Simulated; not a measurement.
GeSe:
```
CELL_PARAMETERS angstrom
      8.63514     0.00000     0.00000
      0.00000     3.77104     0.00000
      0.00000     0.00000     6.00634
ATOMIC_POSITIONS crystal
  Ge 0.51348 0.25000 0.75980
  Ge 0.01348 0.25000 0.74020
  Ge 0.48652 0.75000 0.24020
  Ge 0.98652 0.75000 0.25980
  Se 0.82701 0.25000 0.08573
  Se 0.32701 0.25000 0.41427
  Se 0.17299 0.75000 0.91427
  Se 0.67299 0.75000 0.58573
```

Plane-wave PAW r²SCAN gives a gap of 0.47 eV without spin–orbit coupling, maximum at Γ, minimum on the Γ–Z line, 71 % of the way from Γ.

Task: What happens when spin–orbit coupling is switched on?

Result: The gap shrinks by 0.01 eV, to 0.46 eV; maximum at Γ, minimum on the Γ–Z line, 71 % of the way from Γ.

Task: Give the electron effective mass with spin–orbit coupling.

Result: 0.12, 0.15, 0.42 mₑ (principal values).

Task: Give the hole effective mass with spin–orbit coupling.

Result: 0.33, 1.0, 2.6 mₑ (principal values).

Space group Pnma. The r²SCAN relaxation kept the symmetry of its start. The volume moved by 50 % from the start of the relaxation.

Potentials: the later of the program's two PAW sets.
